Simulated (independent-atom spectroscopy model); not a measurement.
**Electron backscattering and penetration of K₂BiAuCl₆**

Material: K₂BiAuCl₆, density 3.65 g/cm³ (from a DFT-relaxed cell). Monte Carlo simulation with 6000 electron tracks, free-atom Dirac elastic cross sections and the Joy-Luo stopping power; no straggling, secondaries or channelling.

Beam tilt 0° from the normal.

| beam (keV) | backscatter coefficient | mean exit energy / beam energy | depth holding 99 % of tracks (nm) | median deposition depth (nm) | radius holding 90 % of exits (nm) |
| --- | --- | --- | --- | --- | --- |
| 2 | 0.33 | 0.69 | 84 | 24 | 39 |
| 3 | 0.34 | 0.71 | 150 | 43 | 67 |
| 7 | 0.35 | 0.72 | 500 | 150 | 250 |

Run: 0.43 s of CPU time on 1 thread of Intel(R) Xeon(R) Processor @ 2.60GHz (shared host), peak memory 0.87 GiB.
